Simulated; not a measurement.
Formation energies at 0 K from the unnamed program at the PBE level (PAW), against the elements in the same set-up, with no fitted corrections:

```
phase                       ΔH_f (eV/atom)
--------------------------  --------------
CuAu, L1₀ or tetragonal B2          -0.055
CuAu3, Cu3Au type                   -0.023
Cu3Au, Cu3Au type                   -0.043
```

Q: Is Cu3Au, Cu3Au type stable against these phases and the elements?

A: The lowest competing mixture is 0.50 CuAu + 0.50 Cu (fractions of atoms) at -0.027 eV/atom, so it lies 16 meV/atom below it and is stable within this set. The full set behind this holds at least three quarters of the ordered compounds of these elements in the selection from the Crystallography Open Database that was checked; others could change the result.

Standing as an ambient phase not checked: CuAu3, Cu3Au type. All cells were relaxed under the symmetry of their starts (and spin orders); stability against distortions was not tested throughout. Rows with no word on spin ran without spin polarisation. Spin–orbit coupling is left out wherever it is not named.

Potentials: the later of the program's two PAW sets.

Formation energies count from the lowest solids of the elements computed at the same level, not from gases.
